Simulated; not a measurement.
LaGa₂ in space group P6/mmm (No. 191; La on 1a, Ga on 2d), a = b = 4.273 Å, c = 4.380 Å, α = β = 90.00°, γ = 120.00°.

Relaxed with PBEsol.

Problem. Decompose the optical modes at the zone centre into irreducible representations, and say which are infrared and Raman allowed.

Solution. Point group 6/mmm: Γ_opt = A2u + B1g + E1u + E2g. Infrared: A2u, E1u. Raman: E2g.

Problem. Assign frequencies (DFPT, PBEsol (plane waves, PAW)).

Solution. B1g 54, A2u 115, E1u 126, E2g 247 cm⁻¹.

Subscripts of B labels follow the axes of the standard setting.

The workflow started from an entry of the Crystallography Open Database (COD, 293 K). Its standing as an ambient phase is unchecked. The cell was relaxed with PBEsol under the symmetry of its start; of distortions, only those at the zone centre were tested. As this level gives no gap, phonon frequencies hold no LO–TO term and depend on the k-mesh and smearing (Fermi–Dirac, 0.1 eV here). Axis ratios of metals converge slowly with the k-mesh, so a and c are less sure than the volume. Scalar-relativistic: spin–orbit coupling is off unless named, which matters more the heavier the elements.

Potentials: the later of the program's two PAW sets.
